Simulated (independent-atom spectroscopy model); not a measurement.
**NdSiBO₅: X-ray fluorescence**

Material: NdSiBO₅, density 4.782 g/cm³ (from a DFT-relaxed cell). Calculated with the Sherman equation for a thick sample under monochromatic light: primary fluorescence only, ideal detector. Only a fixed set of main lines is modelled (Kα, Kβ; from Sc Lℓ, Lη, Lα, Lβ1-4,6,15, Lγ1-3; from Gd Mα and Mβ, which are rough), and Siegbahn partners within 80 eV are merged at their weighted mean. Lines under 1 keV or 0.3 % are left out.

Conditions: 17.479 keV photons, incidence 30°, take-off 60° from the surface.

| energy (keV) | assignment | relative intensity | depth (μm) |
| --- | --- | --- | --- |
| 4.633 | Nd Lℓ | 3.1 | 5.9 |
| 5.146 | Nd Lη | 1.6 | 7.4 |
| 5.228 | Nd Lα1,2 | 100.0 | 7.6 |
| 5.722 | Nd Lβ1 | 70.4 | 9.1 |
| 5.723 | Nd Lβ4 | 13.8 | 9.1 |
| 5.829 | Nd Lβ3 | 21.3 | 9.4 |
| 5.893 | Nd Lβ6 | 1.2 | 9.6 |
| 6.090 | Nd Lβ2,15 | 22.1 | 10 |
| 6.604 | Nd Lγ1 | 7.9 | 6.0 |
| 6.894 | Nd Lγ2,3 | 4.6 | 5.2 |

The depth is the 1/e sampling depth of each line in this geometry.

No peak is listed for Si, B, O: its lines are not excited, lie outside the range or fall under the cut.
